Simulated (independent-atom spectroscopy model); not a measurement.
ZrCuSn: ion backscattering

Material: ZrCuSn, density 8.126 g/cm³ (from a DFT-relaxed cell). Calculated for a thin film: kinematic factor at the mean atomic weight, Rutherford cross section in the laboratory frame with L'Ecuyer screening, area = atoms × cross section. Energy loss, isotope splitting and nuclear resonances are left out, resolution is ideal, and atoms about as light as the ion give no peak.

Conditions: 2 MeV ⁴He ions, scattering angle 165°.

```
energy (keV)  assignment  relative intensity  kinematic factor  cross section (b/sr)
        1561          Cu                33.6            0.7804                  1.11
        1683          Zr                64.1            0.8414                  2.12
        1752          Sn               100.0            0.8758                  3.31
```

Task: How do the shares of the listed intensity compare with the atomic fractions?

Result: Sn: 50.6 % of the intensity, 33.3 % of the atoms; Zr: 32.4 % of the intensity, 33.3 % of the atoms; Cu: 17.0 % of the intensity, 33.3 % of the atoms. The Rutherford cross section grows roughly as Z².
